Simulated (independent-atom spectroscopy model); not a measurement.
# X-ray reflectivity of MgO / InP

Simulated: specular X-ray reflectivity by Parratt recursion with Névot-Croce roughness and Henke factors; no beam divergence or background; θ is the grazing angle of incidence, not 2θ. Photon energy 17479.3 eV; layers from the top.

```tsv
layer	density (g/cm³)	thickness (nm)	roughness of its top (nm)
MgO	3.06	14	0.36
InP	4.81	substrate	0.71
```

(θ (°), log₁₀ R): (0.080, 0.00), (0.110, -0.01), (0.140, -1.62), (0.170, -1.31), (0.200, -1.69), (0.230, -2.46), (0.260, -2.85), (0.290, -2.59), (0.320, -2.69), (0.350, -3.10), (0.380, -3.62), (0.410, -3.49), (0.440, -3.38), (0.470, -3.55), (0.500, -3.94), (0.530, -4.18), (0.560, -4.04), (0.590, -4.02), (0.620, -4.22), (0.650, -4.53), (0.680, -4.62), (0.710, -4.54), (0.740, -4.58), (0.770, -4.77), (0.800, -4.99), (0.830, -5.03), (0.860, -5.00), (0.890, -5.08), (0.920, -5.25), (0.950, -5.39), (0.980, -5.43), (1.010, -5.45), (1.040, -5.54), (1.070, -5.68), (1.100, -5.79), (1.130, -5.83), (1.160, -5.88), (1.190, -5.98), (1.220, -6.09), (1.250, -6.18)

The reflectivity stays below one half from 0.14° on. Away from its ends the grid shows 6 minima deeper than 0.02 in log₁₀ R, and log₁₀ R is -6.2 at 1.25°.
